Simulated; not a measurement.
Structure search for Sr2YbSb

These are results of DFT PBE, scalar-relativistic, plane waves, PAW, not measurements. All cells share a 420 eV cutoff and Γ-centred k meshes spaced at most about 0.3 Å⁻¹ (about 0.25 or finer for metals, 2π included). No spin polarisation.

Energies over the elements count from the elements' standard structures at the same level, with no fitted energy shifts.

Temperature and zero-point effects are left out. The comparison covers the computed candidates alone. Spin–orbit coupling, which can matter for Sb, is left out. The 4f shell of Yb is treated without a Hubbard U.

Invented guesses were relaxed alike, and ends that match in structure were merged. ΔE counts from the first row. Coordination counts Sr or Yb atoms around Sb (for each partner element, those within 1.25 times its shortest distance or 1.15 times the sum of covalent radii, where it is the nearest in units of that sum or under 1.3; a plus sign parts groups by distance over the sum of covalent radii). The ends were matched against large subsets of the Crystallography Open Database and the Materials Project, so a missing match doesn't prove that a structure is unreported.

```csv
#,reached from,type and space group,atoms,Å³/atom,coordination,ΔE (meV/atom),gap on mesh (eV),in databases
1,Tb2ZnCu type (P4/mmm),P4/mmm (No. 123),4,37.7,Sb 10,0,0.00,no match
2,random cell,P6/mmm (No. 191),4,47.3,Sb 2+6,277,0.00,no match
3,HfTiN2 type (P4/mmm),P4/mmm (No. 123),4,41.9,Sb 6,383,0.00,no match
4,CaCuO2 type (P4/mmm),P4/mmm (No. 123),4,45.1,Sb 4,424,0.00,no match
5,random cell,Fd-3m (No. 227),8,88.7,Sb 4,671,0.00,no match
```

The lowest: Space group P4/mmm (No. 123), tetragonal, a = 4.424 Å, c = 7.701 Å. Sr has 1 Sr at 3.29 Å, 4 Sb at 3.53 Å and 4 Yb at 3.83 Å; around Yb lie 8 Sr at 3.83 Å, 2 Sb at 3.85 Å and 4 Yb at 4.42 Å; around Sb lie 8 Sr at 3.53 Å, 2 Yb at 3.85 Å and 4 Sb at 4.42 Å. Its energy over the elements is −0.46 eV/atom. It lies below the elements, which doesn't yet make it stable against other compounds or structures. An observed structure of this formula, if there is one, may be missing.

```cif
data_structure
_symmetry_space_group_name_H-M 'P4/mmm'
_symmetry_Int_Tables_number 123
_cell_length_a 4.4243
_cell_length_b 4.4243
_cell_length_c 7.7010
_cell_angle_alpha 90.000
_cell_angle_beta 90.000
_cell_angle_gamma 90.000
_cell_volume 150.75
loop_
_atom_site_label
_atom_site_type_symbol
_atom_site_symmetry_multiplicity
_atom_site_Wyckoff_symbol
_atom_site_fract_x
_atom_site_fract_y
_atom_site_fract_z
_atom_site_occupancy
Sr1 Sr 2 h 0.50000 0.50000 0.21360 1
Yb1 Yb 1 b 0.00000 0.00000 0.50000 1
Sb1 Sb 1 a 0.00000 0.00000 0.00000 1
```

The second: Space group P6/mmm (No. 191), hexagonal, a = 6.061 Å, c = 5.950 Å. Sr has 3 Sr at 3.50 Å and 3 Sb at 3.50 Å; Yb has 2 Sb at 2.98 Å and 12 Sr at 4.59 Å; around Sb lie 2 Yb at 2.98 Å and 6 Sr at 3.50 Å. Counting Sr or Yb atoms around Sb, the first has Sb 10 and the second has Sb 2+6. Cells relaxed within their symmetry can be saddle points. Some structure types and database cells were kept out of the candidates from the start, so a known form may be missing.
